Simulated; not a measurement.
A starting guess for In3GaSbAs3:

```xyz
8
Lattice="4.2904 0.0000 0.0000 0.0000 4.2904 0.0000 0.0000 0.0000 12.1350" Properties=species:S:1:pos:R:3 pbc="T T T"
In     0.0000     0.0000     0.0000
As     2.1452     0.0000     1.5124
In     2.1452     2.1452     3.0247
As     0.0000     2.1452     4.5371
In     0.0000     0.0000     6.0495
As     2.1452     0.0000     7.5618
Ga     2.1452     2.1452     9.0832
Sb     0.0000     2.1452    10.6136
```

Question: What pressure and largest force component does r²SCAN (plane waves, PAW) find here?

Answer: 2.0 GPa and 1.65 eV/Å.

Question: Cell and atoms are relaxed under the start's symmetry. What changes?

Answer: The volume grows by 2.5 % and the energy changes by -39 meV/atom; space group Pmm2. Structure at the end of this first relaxation, on a coarse k-mesh:
```xyz
8
Lattice="4.3341 0.0000 0.0000 0.0000 4.3109 0.0000 0.0000 0.0000 12.2567" Properties=species:S:1:pos:R:3 pbc="T T T"
In     0.0000     0.0000     0.0570
As     2.1670     0.0000     1.5752
In     2.1670     2.1555     3.1140
As     0.0000     2.1555     4.6314
In     0.0000     0.0000     6.1646
As     2.1670     0.0000     7.6959
Ga     2.1670     2.1555     9.0266
Sb     0.0000     2.1555    10.5425
```

The start of the workflow was typed in or built on a structure type; neither database checked (COD, Materials Project) lists it. Whether it is the stable phase at ambient conditions was not checked. Symmetry was held in the r²SCAN relaxation; its stability against distortions is not shown here. Scalar-relativistic: spin–orbit coupling is off unless named, which matters more the heavier the elements.

Potentials: the earlier of the program's two PAW sets. The files were generated under PBE; for other functionals the program regenerates the frozen cores, and for LDA and PBEsol the local potential too.
